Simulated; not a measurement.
input.yaml

```yaml
crystal:
  lattice:
    - [4.7313152886, 0.0, 0.0]
    - [-2.3656576443, 4.0974392332, 0.0]
    - [0.0, 0.0, 5.7750539242]
  atoms:
    - { symbol: Ti, position: [0.0, 0.0, 0.0] }
    - { symbol: Ti, position: [0.0, 0.0, 0.5] }
    - { symbol: Ga, position: [0.3333333333, 0.6666666667, 0.75] }
    - { symbol: Ga, position: [0.6666666667, 0.3333333333, 0.25] }
    - { symbol: Zr, position: [0.3333333333, 0.6666666667, 0.25] }
    - { symbol: Zr, position: [0.6666666667, 0.3333333333, 0.75] }
basis:
  ecutwfc: 420
kpoints:
  mp_grid: { grid: [9, 9, 6] }
hamiltonian:
  xc: pbe
scf:
  occupations: { method: gaussian, width: 0.1 }
output:
  forces: true
  stress: true
  eigenvalues: true
```

It can be run as
```bash
dft run input.yaml --threads 1 --pin off --backend cpu --events-out ev --progress --plain --runs-dir out  # memory cap (--max-ram) not shown
```

Level of theory: DFT PBE, scalar-relativistic, plane waves, PAW.

Part of what the program printed, abridged (iterations and final results):

```
SCF iter   1: F=—  HF=-20935.298107 eV  |F-HF|=—  |Δ(HF+E_count)|=         —  Δρ=7.00e-3  dr2=6.42e-2  ethr=1.77e-3  ⟨swp⟩=5.8  Hψ=8537  notcnv=0
SCF iter   2: F=—  HF=-20935.294050 eV  |F-HF|=—  |Δ(HF+E_count)|=   4.06e-3  Δρ=3.55e-3  dr2=1.36e-2  ethr=8.67e-5  ⟨swp⟩=1.0  Hψ=2544  notcnv=0
SCF iter   3: F=—  HF=-20935.294095 eV  |F-HF|=—  |Δ(HF+E_count)|=   4.42e-5  Δρ=8.33e-4  dr2=5.43e-4  ethr=1.84e-5  ⟨swp⟩=2.0  Hψ=2427  notcnv=0
SCF iter   4: F=—  HF=-20935.294021 eV  |F-HF|=—  |Δ(HF+E_count)|=   7.38e-5  Δρ=4.07e-4  dr2=1.23e-4  ethr=7.34e-7  ⟨swp⟩=2.0  Hψ=3074  notcnv=0
SCF iter   5: F=—  HF=-20935.293968 eV  |F-HF|=—  |Δ(HF+E_count)|=   5.25e-5  Δρ=1.06e-4  dr2=1.10e-5  ethr=1.66e-7  ⟨swp⟩=2.0  Hψ=2943  notcnv=0
SCF iter   6: F=—  HF=-20935.293964 eV  |F-HF|=—  |Δ(HF+E_count)|=   3.88e-6  Δρ=2.57e-5  dr2=6.78e-7  ethr=1.49e-8  ⟨swp⟩=2.4  Hψ=3359  notcnv=0
SCF iter   7: F=-20935.293964 eV  HF=-20935.293964 eV  |F-HF|=7.15e-9  |Δ(HF+E_count)|=   8.87e-9  Δρ=5.54e-6  dr2=2.56e-8  ethr=1.35e-10  ⟨swp⟩=8.4  Hψ=8922  notcnv=0
SCF 1 converged in 7 iterations: F = -20935.293964 eV  dr2 = 2.56e-8
SCF converged after 7 iterations
Free energy (F): -20935.293964 eV
Harris-Foulkes:  -20935.293964 eV  (|F-HF|=7.15e-9)
Internal energy: -20935.261603 eV  (E = F + TS)
E sigma→0 (E₀):  -20935.277784 eV
Entropy (-TS):   -0.032362 eV (-5.394 meV/atom)
Fermi energy:    13.102375 eV
--- Per-component energies (eV) ---
  E_band       = -500.668255
  E_kinetic    = 1443.274112
  E_local      = -6330.714706  (includes V_loc(G=0)·N_el)
  E_nonlocal   = 1021.819585
  E_hartree    = 2712.688736
  E_xc         = -658.519245
  E_vxc        = -744.450619  (∫ρ·V_xc dr)
  E_paw        = -11975.828558  (= ΣΔE_a)
  E_vpaw       = -1315.980010  (= ΣTr[D̂ρ^β])
  E_aug_tail   = 0.000109  (compensation charges beyond the density's cutoff)
  E_ewald      = -7147.981636
  E_smearing   = -0.032362  (= −TS)
--- Forces (eV/Å), atoms counted from 1 ---
  atom   1  Ti     0.00000000     0.00000000     0.00000000
  atom   2  Ti     0.00000000     0.00000000     0.00000000
  atom   3  Ga     0.00000000     0.00000000     0.00000000
  atom   4  Ga     0.00000000     0.00000000     0.00000000
  atom   5  Zr     0.00000000     0.00000000     0.00000000
  atom   6  Zr     0.00000000     0.00000000     0.00000000
--- Stress (GPa, compression-positive) ---
       -0.188456       0.000000       0.000000
        0.000000      -0.188456       0.000000
        0.000000       0.000000      -4.318354
  P = ⅓ Tr σ = -1.5651 GPa (-15.651 kbar)
--- Band table (eV; the first three rows and the last of 48) ---
  k-point 0: bands = ["-43.5876", "-43.5437", "-35.3855", "-35.3769", "-20.0079", "-19.8645", "-19.8645", "-19.8177", "-19.8177", "-19.6371", "-13.5336", "-13.4904", "-13.4904", "-13.4449", "-13.4449", "-13.4296", "-1.0557", "-1.0432", "-1.0197", "-1.0197", "-1.0067", "-1.0067", "-1.0045", "-1.0045", "-0.9820", "-0.9820", "4.8296", "7.1680", "10.5246", "10.5901", "10.5901", "11.6274", "11.6274", "11.8809", "12.0786", "12.0786", "12.9042", "12.9042", "15.0422", "15.0422", "15.3104", "15.3104", "15.4832", "15.6761", "15.8794"]
  k-point 1: bands = ["-43.5847", "-43.5466", "-35.3849", "-35.3775", "-19.9836", "-19.8614", "-19.8614", "-19.8209", "-19.8209", "-19.6625", "-13.5278", "-13.4874", "-13.4874", "-13.4480", "-13.4480", "-13.4377", "-1.0499", "-1.0393", "-1.0173", "-1.0173", "-1.0069", "-1.0069", "-1.0040", "-1.0040", "-0.9836", "-0.9836", "4.9727", "7.0288", "10.5139", "10.6051", "10.6051", "11.3547", "11.3547", "11.9572", "12.3538", "12.3538", "12.8784", "12.8784", "14.6412", "15.1703", "15.1703", "15.3183", "15.3183", "15.4042", "15.9334"]
  k-point 2: bands = ["-43.5767", "-43.5547", "-35.3833", "-35.3790", "-19.9168", "-19.8528", "-19.8528", "-19.8295", "-19.8295", "-19.7314", "-13.5111", "-13.4791", "-13.4791", "-13.4591", "-13.4563", "-13.4563", "-1.0379", "-1.0320", "-1.0120", "-1.0120", "-1.0075", "-1.0075", "-1.0015", "-1.0015", "-0.9883", "-0.9883", "5.3797", "6.5951", "10.6615", "10.6615", "10.7047", "11.0208", "11.0208", "11.8961", "12.6567", "12.6567", "12.8396", "12.8396", "13.7913", "14.7565", "15.3678", "15.3678", "15.3788", "15.3788", "16.1342"]
  k-point 47: bands = ["-43.5655", "-43.5655", "-35.3810", "-35.3810", "-19.8458", "-19.8458", "-19.8402", "-19.8402", "-19.8264", "-19.8264", "-13.5169", "-13.5169", "-13.4747", "-13.4747", "-13.4421", "-13.4421", "-1.0316", "-1.0316", "-1.0254", "-1.0254", "-1.0200", "-1.0200", "-1.0013", "-1.0013", "-0.9938", "-0.9938", "7.2286", "7.2286", "9.7843", "9.7843", "10.4921", "10.4921", "11.7723", "11.7723", "12.9699", "12.9699", "13.2082", "13.2082", "13.6122", "13.6122", "14.5141", "14.5141", "14.9851", "14.9851", "15.3562"]
```

Self-consistency was reached.

Timing: the PBE single point behind this (6 atoms in its input) took 27 s of wall time on one thread (processor not recorded). The program was a development build.
